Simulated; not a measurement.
A relaxed structure of AlN. Space group Fm-3m (No. 225), rock salt type. These are PBE (plane waves to 420 eV, PAW, scalar-relativistic) values and carry that method's errors.

```xyz
2
Lattice="0.0000 2.0353 2.0353 2.0353 0.0000 2.0353 2.0353 2.0353 0.0000" Properties=species:S:1:pos:R:3 pbc="T T T"
Al     2.0353     2.0353     2.0353
N      0.0000     0.0000     0.0000
```

### Question
Predict the band gap from PBE.

### Answer
4.44 eV, indirect (valence top at Γ, conduction bottom at X) (no spin-orbit coupling).

### Question
Give the smallest direct gap at the level PBE.

### Answer
5.38 eV at Γ.

No spin polarisation in the result.

The run could not lose the symmetry of its start.

The relaxed structure has the type that AlN is known to take under pressure; here it was relaxed at zero pressure, from a generated start.
